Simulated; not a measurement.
**Question.** Li (fcc (Cu type), space group No. 225) is relaxed with r²SCAN in a plane-wave PAW code. What lattice parameters of the conventional cell result?

**Answer.** a = 4.377 Å.

Space group Fm-3m (fcc (Cu type)). The workflow started from a Materials Project entry (that database holds measured and hypothetical structures alike); the Crystallography Open Database files this formula in space group No. 225, but the cells were not matched. It is not the phase usual at ambient conditions (space group No. 229). The cell was relaxed with r²SCAN under the symmetry of its start; its stability against distortions is not shown here.

Potentials: the later of the program's two PAW sets.
